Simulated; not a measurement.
The cell below belongs to a search over invented structures; it isn't taken from experiment.

Input and command of a plane-wave DFT calculation:

```yaml
crystal:
  lattice:
    - [3.62564859, 0.0, 0.0]
    - [-1.8128243, 3.13990378, 0.0]
    - [0.0, 0.0, 7.26736258]
  atoms:
    - { symbol: La, position: [0.0, 0.0, 0.98630898] }
    - { symbol: Hf, position: [0.0, 0.0, 0.6210312] }
    - { symbol: O, position: [0.33333333, 0.66666667, 0.15839012] }
    - { symbol: O, position: [0.66666667, 0.33333333, 0.15839012] }
    - { symbol: O, position: [0.0, 0.0, 0.24942758] }
basis:
  ecutwfc: 420
kpoints:
  mp_grid: { grid: [6, 6, 4] }
hamiltonian:
  xc: pbe
scf:
  occupations: { method: gaussian, width: 0.1 }
  lower_state_search: "off"
output:
  forces: true
  stress: true
  eigenvalues: true
relax:
  adjacent_minimum: "off"
  f_tol: 0.04
  max_steps: 70
  cell: { stress_tol: 0.4 }
```

```bash
dft run input.yaml --threads 1 --pin off --max-ram 2560MiB --backend cpu --events-out ev --progress --plain --runs-dir out
```

Processor: Intel(R) Xeon(R) Processor @ 2.50GHz (Skylake/Cascade Lake), 1 thread, on a host shared with other jobs.

Question: Estimate time, memory and problem size.

Answer: About 7.7 min, peak memory 0.41 GiB. It solves 33 bands at 21 k points (after reduction by symmetry) with about 1691 plane waves (on the last cell), in 223 SCF iterations over 24 ionic steps.
